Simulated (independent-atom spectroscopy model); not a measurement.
Simulated ion backscattering from a thin film (Rutherford cross sections with L'Ecuyer screening, mean atomic weights, no energy loss or resonances); ideal resolution, and atoms about as light as the ion give no peak. Conditions: 2.3 MeV ⁴He ions, scattering angle 150°.

Q: Which composition gives this spectrum?

```tsv
energy (keV)	relative intensity
1346	3.7
1782	45.0
2069	100.0
```

In this model the signal per atom, relative to the largest, is 0.0549 for the peak at 1346, 0.225 for the peak at 1782, 1.00 for the peak at 2069.

A. PrSi₂Ni₉
B. PrSi₂Ni₂
C. PrSi₂Ni
D. Pr₃Si₂Ni₆

A: D. Assignments: 1346 Si, 1782 Ni, 2069 Pr. Intensity over signal per atom gives Si 3.7/0.0549 ≈ 67, Ni 45.0/0.225 ≈ 200, Pr 100.0/1.00 ≈ 100, in the ratio 2 : 6 : 3.
